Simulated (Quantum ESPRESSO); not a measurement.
**Quadrupole interaction in AlGa3N4**

```yaml
crystal:
  lattice:
    - [4.47169, 0.00000, 0.00000]
    - [0.00000, 4.47169, 0.00000]
    - [0.00000, 0.00000, 4.47169]
  atoms:
    - { symbol: Al, position: [0.00000, 0.00000, 0.00000] }
    - { symbol: Ga, position: [0.50000, 0.50000, 0.00000] }
    - { symbol: Ga, position: [0.00000, 0.50000, 0.50000] }
    - { symbol: Ga, position: [0.50000, 0.00000, 0.50000] }
    - { symbol: N, position: [0.75571, 0.75571, 0.24429] }
    - { symbol: N, position: [0.75571, 0.24429, 0.75571] }
    - { symbol: N, position: [0.24429, 0.24429, 0.24429] }
    - { symbol: N, position: [0.24429, 0.75571, 0.75571] }
```
The cell comes from the Materials Project (a computed structure). It is AlGa3N4 in P-43m; whether this form has been observed was not checked. Stability against distortions was not tested.

Computed: field gradients by a PBE PAW density (pw.x of a modified build of Quantum ESPRESSO, JTH datasets) with the all-electron reconstruction of Petrilli and co-workers, 25 Ha, k-mesh 5×5×5 through Γ.

| site | site symmetry | Vzz (a.u.) | η_Q | ∣C_Q∣ (MHz) |
|---|---|---|---|---|
| Al (atom 1) | -43m | 0 | – | 0 (²⁷Al) |
| Ga (atoms 2, 3, 4) | -42m | 0.107 | 0.00 | 4.30 (⁶⁹Ga) |
| N (atoms 5, 6, 7, 8) | 3m | -0.175 | 0.00 | 0.84 (¹⁴N) |

Quadrupole moments taken as inputs (sizes, barn, from the tables of PySCF and pymatgen): ²⁷Al 0.1466, ⁶⁹Ga 0.171, ¹⁴N 0.0204.

Convention: |Vzz| is the largest principal value, η_Q = (Vxx − Vyy)/Vzz, |C_Q| = |eQVzz/h|. Cores are frozen. Against all-electron runs on small test molecules, this scheme's |Vzz| missed by −8 % on Ga, under 1 % on N. The structure is static (0 K, no zero-point motion).
